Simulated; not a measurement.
A starting guess for AlRu:

```yaml
crystal:
  lattice:
    - [4.31558, 0.00000, 0.00000]
    - [0.00000, 2.85653, 0.00000]
    - [0.00000, 0.00000, 4.40525]
  atoms:
    - { symbol: Ru, position: [0.25000, 0.00000, 0.81200] }
    - { symbol: Ru, position: [0.75000, 0.00000, 0.18800] }
    - { symbol: Al, position: [0.25000, 0.50000, 0.31300] }
    - { symbol: Al, position: [0.75000, 0.50000, 0.68700] }
```

**Question.** What pressure and largest force component does r²SCAN in a plane-wave PAW code find here?

**Answer.** -1.4 GPa and 1.33 eV/Å.

**Question.** Cell and atoms are relaxed under the start's symmetry. What changes?

**Answer.** The volume shrinks by 2.3 % and the energy changes by -146 meV/atom; the structure comes close to the cubic CsCl type (Pm-3m), but the cell stays slightly distorted, so its strict space group is still Pmma. Structure at the end of this first relaxation, on a coarse k-mesh:
```yaml
crystal:
  lattice:
    - [4.21310, 0.00000, 0.00000]
    - [0.00000, 2.98909, 0.00000]
    - [0.00000, 0.00000, 4.21338]
  atoms:
    - { symbol: Ru, position: [0.25000, 0.00000, 0.75007] }
    - { symbol: Ru, position: [0.75000, 0.00000, 0.24993] }
    - { symbol: Al, position: [0.25000, 0.50000, 0.25011] }
    - { symbol: Al, position: [0.75000, 0.50000, 0.74989] }
```

The r²SCAN relaxation kept the symmetry of its start. The run is not spin-polarised.

Potentials: the later of the program's two PAW sets.
